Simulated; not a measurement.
Here is the system:

Co:
```yaml
crystal:
  lattice:
    - [2.47006, 0.00000, 0.00000]
    - [-1.23503, 2.13913, 0.00000]
    - [0.00000, 0.00000, 3.99027]
  atoms:
    - { symbol: Co, position: [0.33333, 0.66667, 0.75000] }
    - { symbol: Co, position: [0.66667, 0.33333, 0.25000] }
```
The run is spin-polarised.

This is the PBE+D3(BJ)-relaxed structure.

Question: All from PBE+D3(BJ) in a plane-wave PAW code, unless another level is named. Give the magnetic order.

Answer: ferromagnetic.

Space group P6_3/mmc (hcp (Mg type)). The PBE+D3(BJ) relaxation kept the symmetry of its start. The final state is ferromagnetic, chosen from 5 collinear starts compared on coarse meshes (ties went to the first, and starts can fall back to one state), not a proven ground state. Textbook magnetic order: ferromagnetic. The pairwise dispersion correction was not fitted to metals.

Potentials: the earlier of the program's two PAW sets.
